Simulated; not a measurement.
Input file for the program:

Input:
```yaml
crystal:
  lattice:
    - [4.736556396, 0.0, 0.0]
    - [0.0, 4.736556396, 0.0]
    - [0.0, 0.0, 4.736556396]
  atoms:
    - { symbol: Si, position: [0.1625443249, 0.3374556751, 0.6625443249] }
    - { symbol: Si, position: [0.3374556751, 0.6625443249, 0.1625443249] }
    - { symbol: Si, position: [0.6625443249, 0.1625443249, 0.3374556751] }
    - { symbol: Si, position: [0.8374556751, 0.8374556751, 0.8374556751] }
    - { symbol: Ru, position: [0.8709726951, 0.6290273049, 0.3709726951] }
    - { symbol: Ru, position: [0.6290273049, 0.3709726951, 0.8709726951] }
    - { symbol: Ru, position: [0.3709726951, 0.8709726951, 0.6290273049] }
    - { symbol: Ru, position: [0.1290273049, 0.1290273049, 0.1290273049] }
kpoints:
  mp_grid: { grid: [6, 6, 6] }
basis: { xc_grid: 2 }
hamiltonian:
  xc: pbe
  pseudopotentials: { paw: { folder: ./paw }, kind: paw }
scf:
  occupations: { method: gaussian, width: 0.01 }
relax:
  f_tol: 0.01
  max_steps: 60
  cell: { stress_tol: 0.015 }
output: { eigenvalues: true }
```

Output (shortened):

```
Pseudopotential: Si, paw, valence charge 4
Pseudopotential: Ru, paw, valence charge 16
Functional definition: PBE
Crystal: 8 atoms, lattice volume = 106.264 Å³
Basis set: ecut = 420 eV, 2103 PW (Γ), exchange–correlation on 64×64×64 points (8 copies of the dense FFT grid, shifted against one another)
Bands: 48, of which v1, the nominal top of the filled ones, is band 40 counted from 1 (39 counted from 0)
Symmetry: 12 space group operations
Space group: P213 (ITA 198), of the structure as read, at distance tolerance 4.7e-5 Å
k-points: 24 of 216 (time reversal used)
SCF iter   1: F=—  HF=-26067.021798 eV  |F-HF|=—  |Δ(HF+E_count)|=         —  Δρ=1.16e-1  dr2=1.65e1  ethr=3.10e-3  ⟨swp⟩=6.7  Hψ=4537  notcnv=0
preconditioner: auto → Resta (q_TF=auto, 2.602 Å⁻¹)
SCF iter   2: F=—  HF=-26063.718447 eV  |F-HF|=—  |Δ(HF+E_count)|=    3.30e0  Δρ=4.67e-2  dr2=2.15e0  ethr=3.10e-3  ⟨swp⟩=2.3  Hψ=2346  notcnv=0  defer=63
SCF iter   3: F=—  HF=-26063.247585 eV  |F-HF|=—  |Δ(HF+E_count)|=   4.71e-1  Δρ=1.10e-2  dr2=8.26e-2  ethr=2.69e-3  ⟨swp⟩=2.0  Hψ=1651  notcnv=0  defer=63
SCF iter   4: F=—  HF=-26063.236037 eV  |F-HF|=—  |Δ(HF+E_count)|=   1.15e-2  Δρ=1.51e-3  dr2=2.03e-3  ethr=1.03e-4  ⟨swp⟩=2.0  Hψ=2035  notcnv=0  defer=65
SCF iter   5: F=—  HF=-26063.235614 eV  |F-HF|=—  |Δ(HF+E_count)|=   4.23e-4  Δρ=3.54e-4  dr2=1.53e-4  ethr=2.54e-6  ⟨swp⟩=2.0  Hψ=2078  notcnv=0  defer=65
SCF iter   6: F=—  HF=-26063.235585 eV  |F-HF|=—  |Δ(HF+E_count)|=   2.89e-5  Δρ=4.83e-5  dr2=1.96e-6  ethr=1.91e-7  ⟨swp⟩=2.0  Hψ=1546  notcnv=0  defer=65
SCF iter   7: F=—  HF=-26063.235463 eV  |F-HF|=—  |Δ(HF+E_count)|=   1.22e-4  Δρ=1.05e-5  dr2=1.04e-7  ethr=1.25e-10  ⟨swp⟩=11.8  Hψ=5457  notcnv=0
SCF iter   8: F=-26063.235463 eV  HF=-26063.235463 eV  |F-HF|=2.84e-10  |Δ(HF+E_count)|=   2.72e-9  Δρ=1.26e-6  dr2=1.32e-9  ethr=1.25e-10  ⟨swp⟩=3.7  Hψ=3213  notcnv=0
SCF 1 converged in 8 iterations: F = -26063.235463 eV  dr2 = 1.32e-9
relax step   1: F+E_penalty+E_count = -26063.23546251 eV  Δ(F+E_penalty+E_count) = +0.000e0 eV  max|allowed force component| = 6.743e-3 eV/Å  Δτ_max = 0.0000 Å  P = -0.002 GPa  Ω = 106.264 Å³  (8 SCF iters, dr2 threshold 1.00e-7 eV, accepted)
Crystal: 8 atoms, lattice volume = 106.264 Å³
iter 1 solved again at ethr=1.73e-7 eV; its pass at ethr=3.10e-3 eV (dr2=1.38e-4 eV) is discarded
SCF iter   1: F=—  HF=-26063.235588 eV  |F-HF|=—  |Δ(HF+E_count)|=         —  Δρ=3.89e-6  dr2=8.53e-9  ethr=1.73e-7  ⟨swp⟩=3.2  Hψ=7629  notcnv=0
preconditioner: auto → Resta (q_TF=auto, 2.602 Å⁻¹)
SCF iter   2: F=—  HF=-26063.235463 eV  |F-HF|=—  |Δ(HF+E_count)|=   1.25e-4  Δρ=1.63e-6  dr2=1.93e-9  ethr=1.07e-11  ⟨swp⟩=3.0  Hψ=2688  notcnv=0
SCF iter   3: F=—  HF=-26063.235463 eV  |F-HF|=—  |Δ(HF+E_count)|=  5.46e-11  Δρ=1.16e-6  dr2=1.04e-9  ethr=2.41e-12  ⟨swp⟩=1.0  Hψ=1152  notcnv=0
SCF iter   4: F=—  HF=-26063.235463 eV  |F-HF|=—  |Δ(HF+E_count)|=  5.82e-11  Δρ=2.79e-7  dr2=3.80e-11  ethr=1.30e-12  ⟨swp⟩=2.0  Hψ=1622  notcnv=0
SCF iter   5: F=—  HF=-26063.235463 eV  |F-HF|=—  |Δ(HF+E_count)|=  1.46e-11  Δρ=1.97e-7  dr2=2.29e-11  ethr=1.00e-12  ⟨swp⟩=1.0  Hψ=1152  notcnv=0
iter 6 did not close the SCF: its close was put off for the readings that it lacked (scf_convergence_deferred on its scf_iter line)
SCF iter   6: F=-26063.235463 eV  HF=-26063.235463 eV  |F-HF|=7.28e-12  |Δ(HF+E_count)|=  7.28e-12  Δρ=9.91e-8  dr2=6.23e-12  ethr=1.00e-12  ⟨swp⟩=1.0  Hψ=1152  notcnv=0
iter 7 did not close the SCF: its close was put off for the readings that it lacked (scf_convergence_deferred on its scf_iter line)
SCF iter   7: F=-26063.235463 eV  HF=-26063.235463 eV  |F-HF|=7.28e-12  |Δ(HF+E_count)|=    0.00e0  Δρ=4.85e-8  dr2=1.51e-12  ethr=1.00e-12  ⟨swp⟩=1.0  Hψ=1152  notcnv=0
iter 8 did not close the SCF: its close was put off for the readings that it lacked (scf_convergence_deferred on its scf_iter line)
SCF iter   8: F=-26063.235463 eV  HF=-26063.235463 eV  |F-HF|=0.00e0  |Δ(HF+E_count)|=    0.00e0  Δρ=1.77e-8  dr2=2.00e-13  ethr=1.00e-12  ⟨swp⟩=1.0  Hψ=1152  notcnv=0
iter 9 did not close the SCF: its close was put off for the readings that it lacked (scf_convergence_deferred on its scf_iter line)
SCF iter   9: F=-26063.235463 eV  HF=-26063.235463 eV  |F-HF|=7.28e-12  |Δ(HF+E_count)|=  7.28e-12  Δρ=4.01e-10  dr2=1.57e-16  ethr=1.00e-12  ⟨swp⟩=1.0  Hψ=1152  notcnv=0
SCF iter  10: F=-26063.235463 eV  HF=-26063.235463 eV  |F-HF|=0.00e0  |Δ(HF+E_count)|=  7.28e-12  Δρ=2.80e-10  dr2=9.50e-17  ethr=1.00e-12  ⟨swp⟩=2.0  Hψ=2959  notcnv=0
SCF 2 converged in 10 iterations: F = -26063.235463 eV  dr2 = 9.50e-17
relax step   2: F+E_penalty+E_count = -26063.23546251 eV  Δ(F+E_penalty+E_count) = -1.382e-10 eV  max|allowed force component| = 6.745e-3 eV/Å  Δτ_max = 0.0000 Å  P = -0.002 GPa  Ω = 106.264 Å³  stress off target by 2.27e-3 GPa  SCF on the basis re-selected …
basis re-selected at this cell: Δ(F+E_penalty+E_count) = -1.382e-10 eV, ΔP = +0.000 GPa vs the last step
the relaxation is at rest under the 12 symmetry operations that the run kept from its start: a minimum is not shown …
SCF converged after 10 iterations
Stability not checked: this state was not tested for a lower state beside it, because too few of the mixer's solves of this state at the end of the SCF gave a …
Free energy (F): -26063.235463 eV
Harris-Foulkes:  -26063.235463 eV  (|F-HF|=0.00e0)
Internal energy: -26063.235463 eV  (E = F + TS)
E sigma→0 (E₀):  -26063.235463 eV
Fermi energy:    17.736004 eV
--- Per-component energies (eV) ---
  E_band       = -393.662508
  E_kinetic    = 2027.166188
  E_local      = -7120.071140  (includes V_loc(G=0)·N_el)
  E_nonlocal   = 1741.264499
  E_hartree    = 2589.451028
  E_xc         = -914.693293
  E_vxc        = -1063.060517  (∫ρ·V_xc dr)
  E_paw        = -16056.317163  (= ΣΔE_a)
  E_vpaw       = -1157.866499  (= ΣTr[D̂ρ^β])
  E_aug_tail   = 0.002904  (compensation charges beyond the density's cutoff)
  E_ewald      = -8330.038486
  E_smearing   =  0.000000  (= −TS)
  E_closure    =  0.000000  (closes the sum)
  Σ components = -26063.235463   (vs F -26063.235463, Δ=0.00e0)
  [band-id]    e_kinetic+e_local+e_nonlocal+2·e_hartree+e_vxc+e_vpaw+e_augmentation_tail = -393.662508   (vs E_band -393.662508, Δ=-3.51e-7)
--- Forces (eV/Å), atoms counted from 1 ---
  atom   1  Si    -0.00484678     0.00484678    -0.00484678
  atom   2  Si     0.00484678    -0.00484678    -0.00484678
  atom   3  Si    -0.00484678    -0.00484678     0.00484678
  atom   4  Si     0.00484678     0.00484678     0.00484678
  atom   5  Ru    -0.00674455     0.00674455    -0.00674455
  atom   6  Ru     0.00674455    -0.00674455    -0.00674455
  atom   7  Ru    -0.00674455    -0.00674455     0.00674455
  atom   8  Ru     0.00674455     0.00674455     0.00674455
  max |Σ_I F_I| component: 1.15e-16 eV/Å
--- Stress (GPa, compression-positive) ---
       -0.002268       0.000000       0.000000
        0.000000      -0.002268       0.000000
        0.000000       0.000000      -0.002268
  P = ⅓ Tr σ = -0.0023 GPa (-0.023 kbar)
--- Band table (eV; the first three rows and the last of 24) ---
  k-point 0: bands = ["-55.0213", "-54.9753", "-54.9753", "-54.9753", "-25.2508", "-25.2508", "-25.2508", "-25.0838", "-25.0699", "-25.0699", "-25.0699", "-24.9220", "-24.9220", "-24.8633", "-24.8633", "-24.8633", "5.3015", "9.3828", "9.3828", "9.3828", …
  k-point 1: bands = ["-55.0189", "-54.9827", "-54.9745", "-54.9709", "-25.2707", "-25.2550", "-25.2211", "-25.0984", "-25.0943", "-25.0769", "-25.0303", "-24.9202", "-24.9122", "-24.8707", "-24.8706", "-24.8601", "5.4967", "8.7281", "9.4210", "9.8649", …
  k-point 2: bands = ["-55.0124", "-54.9925", "-54.9726", "-54.9695", "-25.2784", "-25.2651", "-25.1863", "-25.1201", "-25.1111", "-25.0922", "-24.9859", "-24.9205", "-24.8922", "-24.8867", "-24.8800", "-24.8632", "6.0569", "7.8625", "9.5508", "10.0289", …
  k-point 23: bands = ["-54.9868", "-54.9868", "-54.9868", "-54.9868", "-25.2319", "-25.2319", "-25.2319", "-25.2319", "-25.0308", "-25.0308", "-25.0308", "-25.0308", "-24.8590", "-24.8590", "-24.8590", "-24.8590", "8.7158", "8.7158", "8.7158", "8.7158", …
--- Relaxed structure (1 steps of the walk, 1 accepted, 1 SCFs on fresh bases) ---
  F+E_penalty+E_count = -26063.23546251 eV   max|allowed force component| = 6.745e-3 eV/Å   (the final SCF, on the basis selected at the relaxed cell)
  cell:  # Å, volume = 106.2645 Å³
    - [4.736556396, 0.0, 0.0]
    - [0.0, 4.736556396, 0.0]
    - [0.0, 0.0, 4.736556396]
  atoms:
    - { symbol: Si, position: [0.1625443249, 0.3374556751000001, 0.6625443249] }
    - { symbol: Si, position: [0.3374556751000001, 0.6625443249, 0.1625443249] }
    - { symbol: Si, position: [0.6625443249, 0.1625443249, 0.3374556751000001] }
    - { symbol: Si, position: [0.8374556751, 0.8374556751, 0.8374556751] }
    - { symbol: Ru, position: [0.8709726951000001, 0.6290273049, 0.3709726951] }
    - { symbol: Ru, position: [0.6290273049, 0.3709726951, 0.8709726951000001] }
    - { symbol: Ru, position: [0.3709726951, 0.8709726951000001, 0.6290273049] }
    - { symbol: Ru, position: [0.1290273049, 0.1290273049, 0.1290273049] }
```

Cost: about 40 core-seconds (a rough figure) on shared cores.

Space group P2_13. The PBE relaxation kept the symmetry of its start. The run is not spin-polarised. Spin–orbit coupling is left out wherever it is not named.

Potentials: the earlier of the program's two PAW sets.

The program is a plane-wave DFT code.
